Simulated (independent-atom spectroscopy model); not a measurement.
Calculated for a thin film: kinematic factor at the mean atomic weight, Rutherford cross section in the laboratory frame with L'Ecuyer screening, area = atoms × cross section. Energy loss, isotope splitting and nuclear resonances are left out, resolution is ideal, and atoms about as light as the ion give no peak. Conditions: 2 MeV ⁴He ions, scattering angle 160°.

Q: Which composition gives this spectrum?

```
energy (keV)  relative intensity
         742                 9.2
        1675               100.0
        1715                89.3
```

In this model the signal per atom, relative to the largest, is 0.0296 for the peak at 742, 0.746 for the peak at 1675, 1.00 for the peak at 1715.

A. Sr₂Ru₂O₅
B. Sr₂Ru₃O₁₀
C. Sr₂Ru₂O₇
D. Sr₃Ru₂O₇

A: D. Assignments: 742 O, 1675 Sr, 1715 Ru. Intensity over signal per atom gives O 9.2/0.0296 ≈ 310, Sr 100.0/0.746 ≈ 130, Ru 89.3/1.00 ≈ 89, in the ratio 7 : 3 : 2.
